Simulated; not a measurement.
KNbO$_{3}$ (cubic perovskite), relaxed with PBE (plane waves, PAW): a = b = c = 4.0264 Å, α = β = γ = 90.00°.

* **gap (eV)**: 1.53
* **B₀ by P(V) fit (GPa)**: 175

Q: The same phase is relaxed and computed with HSE06 in the same code. What are the cell and these values now?

A: a = 3.9813 Å, b = 3.9813 Å, c = 3.9813 Å, α = 90.00°, β = 90.00°, γ = 90.00°.

* **gap (eV)**: 2.85
* **B₀ by P(V) fit (GPa)**: 202

Not the usual ambient phase: KNbO3, cubic perovskite. All cells were relaxed under the symmetry of their starts (and spin orders); stability against distortions was not tested throughout. Rows with no word on spin ran without spin polarisation. Scalar-relativistic: spin–orbit coupling is off unless named, which matters more the heavier the elements.

Potentials: the later of the program's two PAW sets.

The program is a plane-wave DFT code.
